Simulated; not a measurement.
input.yaml

```yaml
crystal:
  lattice:
    - [3.8297541267, -3.7042793138, -0.0089561811]
    - [3.8297541267, 3.7042793138, -0.0089561811]
    - [-0.1143877952, 0.0, 5.3307356798]
  atoms:
    - { symbol: Tl, position: [0.9806649726, 0.9806649726, 1.0121787244] }
    - { symbol: Ge, position: [0.4776732667, 0.4776732667, 0.4859059995] }
    - { symbol: Cl, position: [0.0374883139, 0.5016968263, 0.5284141952] }
    - { symbol: Cl, position: [0.4921716205, 0.4921716205, 1.0092178858] }
    - { symbol: Cl, position: [0.5016968263, 0.0374883139, 0.5284141952] }
basis:
  ecutwfc: 500
kpoints:
  mp_grid: { grid: [6, 6, 6] }
hamiltonian:
  xc: r2scan
scf:
  occupations: { method: gaussian, width: 0.02 }
output:
  forces: true
  stress: true
  eigenvalues: true
```

It can be run as
```bash
dft run input.yaml --threads 1 --pin off --backend cpu --events-out ev --progress --plain --runs-dir out  # memory cap (--max-ram) not shown
```

Level of theory: DFT r2SCAN, scalar-relativistic, plane waves, PAW.

Part of what the program printed, abridged:

```
Pseudopotentials: kind: paw
Pseudopotential: Tl, paw, valence charge 13, recommended cutoff 500 eV (meta_gga)
Pseudopotential: Ge, paw, valence charge 14, recommended cutoff 500 eV (meta_gga)
Pseudopotential: Cl, paw, valence charge 7, recommended cutoff 500 eV (meta_gga)
Functional definition: r2SCAN
Crystal: 5 atoms, lattice volume = 151.241 Å³
Basis set: ecut = 500 eV, 3831 PW (Γ), exchange–correlation on 160×160×160 points (64 copies of the dense FFT grid, shifted against one another)
Bands: 29, of which v1, the nominal top of the filled ones, is band 24 counted from 1 (23 counted from 0)
Symmetry: 2 space group operations
Space group: Cm (ITA 8), of the structure as read, at distance tolerance 5.3e-5 Å
k-points: 68 of 216 (time reversal used)
Initial density: superposition of atomic densities (neutral atoms: chi_scale 0, normalization atom), corrected by the library's trained network
Initial wavefunctions: pseudopotential atomic-orbital guess
Functional: x = r2scan, c = r2scan; τ floored in thin density (d = 2e-4 eV/Å³)
SCF iter   1: F=—  HF=-19016.981092 eV  |F-HF|=—  |Δ(HF+E_count)|=         —  Δρ=5.62e-3  dr2=3.07e-2  dr2_τ=1.08e-2  ethr=1.77e-3  ⟨swp⟩=7.3  Hψ=9619  notcnv=0
SCF iter   2: F=—  HF=-19016.992750 eV  |F-HF|=—  |Δ(HF+E_count)|=   1.17e-2  Δρ=2.40e-3  dr2=6.11e-3  dr2_τ=3.99e-4  ethr=6.39e-5  ⟨swp⟩=3.0  Hψ=4575  notcnv=0  defer=68
SCF iter   3: F=—  HF=-19016.992310 eV  |F-HF|=—  |Δ(HF+E_count)|=   4.40e-4  Δρ=8.50e-4  dr2=8.09e-4  dr2_τ=2.57e-5  ethr=1.27e-5  ⟨swp⟩=2.0  Hψ=3264  notcnv=0
automatic band count: iteration 3 solves 28 bands in place of 29: the levels show a gap, and the empty bands left out lie too high to hold charge; the band table lists the bands solved (type scf.n_extra_bands for more)
SCF iter   4: F=—  HF=-19016.992324 eV  |F-HF|=—  |Δ(HF+E_count)|=   1.44e-5  Δρ=2.05e-4  dr2=7.86e-5  dr2_τ=6.03e-6  ethr=1.69e-6  ⟨swp⟩=2.0  Hψ=3057  notcnv=0
SCF iter   5: F=—  HF=-19016.992343 eV  |F-HF|=—  |Δ(HF+E_count)|=   1.86e-5  Δρ=5.53e-5  dr2=6.77e-6  dr2_τ=3.02e-7  ethr=1.64e-7  ⟨swp⟩=2.0  Hψ=3530  notcnv=0
SCF iter   6: F=—  HF=-19016.992346 eV  |F-HF|=—  |Δ(HF+E_count)|=   3.67e-6  Δρ=1.64e-5  dr2=4.77e-7  dr2_τ=6.21e-8  ethr=1.41e-8  ⟨swp⟩=2.0  Hψ=2987  notcnv=0
SCF iter   7: F=-19016.992346 eV  HF=-19016.992346 eV  |F-HF|=1.31e-8  |Δ(HF+E_count)|=   2.04e-7  Δρ=4.28e-6  dr2=2.26e-8  dr2_τ=1.16e-9  ethr=2.08e-10  ⟨swp⟩=6.2  Hψ=8196  notcnv=0
SCF 1 converged in 7 iterations: F = -19016.992346 eV  dr2 = 2.26e-8
SCF converged after 7 iterations
Free energy (F): -19016.992346 eV
Harris-Foulkes:  -19016.992346 eV  (|F-HF|=1.31e-8)
Internal energy: -19016.992346 eV  (E = F + TS)
E sigma→0 (E₀):  -19016.992346 eV
Fermi energy:    5.009810 eV
--- Per-component energies (eV) ---
  E_band       = -365.403315
  E_kinetic    = 920.258867
  E_local      = -4810.837284  (includes V_loc(G=0)·N_el)
  E_nonlocal   = 817.340230
  E_hartree    = 1935.251734
  E_xc         = -598.654025
  E_vxc        = -627.020125  (∫ρ·V_xc dr)
  E_paw        = -14215.511592  (= ΣΔE_a)
  E_vpaw       = -573.370685  (= ΣTr[D̂ρ^β])
  E_aug_tail   = 0.000143  (compensation charges beyond the density's cutoff)
  E_vtau       = 37.724901  (kinetic-family band-sum trace: ∫τ·v_τ [+ j·A + Jᵃ·Aᵃ] dr)
  E_ewald      = -3064.385195
  E_core_change = -0.455225  (= ΣΔE_core)
  E_smearing   =  0.000000  (= −TS)
--- Forces (eV/Å), atoms counted from 1 ---
  atom   1  Tl    -0.04546644     0.00000000    -0.06119574
  atom   2  Ge     0.12254112     0.00000000     0.13964107
  atom   3  Cl    -0.05382785     0.12128163    -0.17745074
  atom   4  Cl     0.03054558     0.00000000     0.27642715
  atom   5  Cl    -0.05382785    -0.12128163    -0.17745074
--- Stress (GPa, compression-positive) ---
       -0.229702       0.000000       0.703290
        0.000000      -0.122740       0.000000
        0.703290       0.000000      -0.838862
  P = ⅓ Tr σ = -0.3971 GPa (-3.971 kbar)
--- Band table (eV; the first three rows and the last of 68) ---
  k-point 0: bands = ["-21.3929", "-21.3758", "-21.3650", "-21.3456", "-21.3289", "-12.5650", "-11.7269", "-11.4991", "-7.9522", "-7.9476", "-7.9471", "-7.9424", "-7.9380", "-3.2324", "-1.5738", "-1.5183", "-1.3596", "-0.6126", "0.8110", "0.8727", "0.9560", "1.0434", "1.1065", "1.2750", "7.9016", "7.9751", "8.1671", "9.4592"]
  k-point 1: bands = ["-21.3924", "-21.3758", "-21.3650", "-21.3456", "-21.3288", "-12.5288", "-11.7256", "-11.5398", "-7.9510", "-7.9487", "-7.9487", "-7.9431", "-7.9378", "-3.4880", "-1.5250", "-1.4795", "-1.4048", "-0.2036", "0.7310", "0.8712", "0.9484", "1.0394", "1.1087", "1.4634", "7.3055", "7.8231", "8.0119", "9.0870"]
  k-point 2: bands = ["-21.3914", "-21.3758", "-21.3650", "-21.3456", "-21.3288", "-12.4453", "-11.7230", "-11.6328", "-7.9514", "-7.9513", "-7.9483", "-7.9451", "-7.9372", "-3.8467", "-1.7108", "-1.3947", "-1.2504", "0.4934", "0.5715", "0.8145", "0.9608", "1.0409", "1.0981", "2.0447", "6.4669", "7.5112", "7.6764", "7.7599"]
  k-point 67: bands = ["-21.3899", "-21.3744", "-21.3632", "-21.3458", "-21.3288", "-12.1497", "-11.9196", "-11.6746", "-7.9462", "-7.9442", "-7.9403", "-7.9367", "-7.9318", "-5.3985", "-1.3381", "-0.4117", "-0.2940", "-0.2882", "0.2107", "0.5372", "1.4618", "1.5537", "1.5869", "4.2543", "5.7653", "6.2956", "6.4465", "7.7158"]
```

The calculation finished and met its thresholds.

Spin–orbit coupling is left out, which can shift energies with elements as heavy as these.

The r2SCAN single point behind this (5 atoms in its input) needed 41 s of wall time on one thread (processor not recorded). The program was a development build.
